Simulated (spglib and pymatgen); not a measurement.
## B6P in R-3m

Space group R-3m, hexagonal axes (No. 166); a = 5.9794 Å, b = 5.9794 Å, c = 11.8277 Å, α = 90.00°, β = 90.00°, γ = 120.00°

```csv
atom,site,symmetry,x,y,z
B,18h,.m,0.1556,0.3111,0.0285
B,18h,.m,0.2092,0.1046,0.1174
P,6c,3m,0.0000,0.0000,0.4053
```

Task: Do the factor-group analysis of the Γ-point phonons.

Result: Point group -3m, 14 atoms in the primitive cell, 42 modes. Γ = 5A1g + 2A2g + 7Eg + 2A1u + 5A2u + 7Eu. Acoustic: A2u + Eu. IR active: 4A2u + 6Eu. Raman active: 5A1g + 7Eg. Silent: 2A2g + 2A1u. (Labels as in phonopy's character tables, standard setting.)…

Structure: Materials Project mp-28395, relaxed with DFT. Analysis: spglib and pymatgen, 0.01 Å.
